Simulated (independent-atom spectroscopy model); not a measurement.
## Angle-resolved photoemission from 3.4 nm NiO on MgO

Simulated: angle-resolved photoelectron peak ratio of a uniform film on a substrate, with effective attenuation lengths from TPP-2M inelastic mean free paths (nominal band gaps) corrected for elastic scattering by the single-scattering albedo, Dirac-Hartree-Slater cross sections, magic-angle geometry in the dipole approximation. Angles are from the surface normal. Film NiO (6 g/cm³) on MgO (3.58 g/cm³), photon energy 1253.6 eV, peaks Ni 2p3/2 (film) and Mg 2s (substrate).

Attenuation lengths: 0.745 nm for the film peak in the film, 1.79 nm for the substrate peak in the film and 2.41 nm in the substrate.

The ratio is R = R∞·[1 − exp(−d/(L_f cos θ))]/exp(−d/(L_s cos θ)), with L_f and L_s the first two lengths and R∞ = 7.187 the ratio of the bulk signals, which holds the third.

```
emission angle (°)  film/substrate ratio
                 0                  47.4
                10                  48.9
                20                  53.7
                30                  64.0
                40                  85.4
                45                   105
                50                   138
                55                   196
```
